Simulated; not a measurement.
MnZn3:
```yaml
crystal:
  lattice:
    - [3.80945, 0.00000, 0.00000]
    - [0.00000, 3.80945, 0.00000]
    - [0.00000, 0.00000, 3.80945]
  atoms:
    - { symbol: Mn, position: [0.00000, 0.00000, 0.00000] }
    - { symbol: Zn, position: [0.00000, 0.50000, 0.50000] }
    - { symbol: Zn, position: [0.50000, 0.00000, 0.50000] }
    - { symbol: Zn, position: [0.50000, 0.50000, 0.00000] }
```

Relaxed with r²SCAN. The run started spin-polarised and ended ferromagnetic. Special points in fractions of this cell's reciprocal vectors: Γ (0.000, 0.000, 0.000); X (0.000, 0.500, 0.000); M (0.500, 0.500, 0.000); R (0.500, 0.500, 0.500).

### Question
List the band energies nearest the Fermi level at these points for DFT-r²SCAN with PAW potentials.

### Answer
In eV from the Fermi level; about four levels below and three above (degenerate sets whole), none deeper than 8.9 eV; points with the same levels are listed once.

| k | below | above |
|---|---|---|
| Γ ↑ | -2.41 -2.41 -2.41 -0.37 -0.37 -0.37 | 3.91 3.91 4.56 |
| X ↑ | -3.20 -3.20 -2.59 -2.44 | 3.73 3.73 3.77 3.77 |
| M ↑ | -3.01 -3.01 -2.66 -1.71 -1.33 | 5.98 7.11 7.11 |
| R ↑ | -2.52 -2.52 -2.39 -2.39 -2.39 | 0.93 0.93 0.93 |
| Γ ↓ | -0.51 -0.51 -0.51 -0.42 -0.42 | 1.65 1.65 1.65 |
| X ↓ | -6.90 -0.33 -0.33 -0.06 | 1.64 1.97 3.87 3.87 |
| M ↓ | -5.96 -4.41 -4.41 -3.97 | 0.43 0.43 2.09 |
| R ↓ | -2.62 -2.62 -2.62 -2.43 -2.43 -2.43 | 2.27 2.27 3.26 |

Space group Pm-3m (Cu3Au type). The workflow started from a Materials Project entry (that database holds measured and hypothetical structures alike); the Crystallography Open Database files this formula in space group No. 221, but the cells were not matched. Its standing as an ambient phase is unchecked. The cell was relaxed with r²SCAN under the symmetry of its start; its stability against distortions is not shown here. The final state is ferromagnetic, chosen from 3 collinear starts compared on coarse meshes (ties went to the first, and starts can fall back to one state), not a proven ground state. Other orbital occupations within this spin state were not tried.

Potentials: the later of the program's two PAW sets.
